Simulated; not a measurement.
A scan (energy against volume; even scaling of the relaxed cell, symmetry kept) gave these values. Computed with r2SCAN (plane waves to 500 eV, PAW, scalar-relativistic).

| Property | Value |
|---|---|
| Bulk modulus at fixed cell shape B₀ (third-order Birch-Murnaghan fit) | 57.3 GPa |
| Pressure derivative B₀′ (fit) | 5.7 |
| Equilibrium volume of the fit | 22.03 Å³/atom |

Task: Of these crystals, all scanned alike, which one is it?
A. Re (hcp, Mg type)
B. AlV₂C (MAX-211 type, space group P6_3/mmc)
C. Cd (hcp, Mg type)
D. TiO₂ (rutile)

Result: C, Cd (hcp, Mg type). The others have, for the bulk modulus at fixed cell shape: AlV2C 186 GPa, Re 387 GPa, TiO2 238 GPa

AlV2C is run without spin polarisation. AlV2C, usually written V2AlC, is a known MAX phase; its cell was built from the MAX-211 prototype and relaxed. All were relaxed with their symmetry unable to fall. Re is run without spin polarisation. Spin-orbit coupling is left out. TiO2 is run without spin polarisation. With the shape held, the modulus is that of even scaling; a crystal free to change shape is softer.

(A scan under strain: stresses follow from slopes of the energy per volume, elastic moduli from its curvatures.)
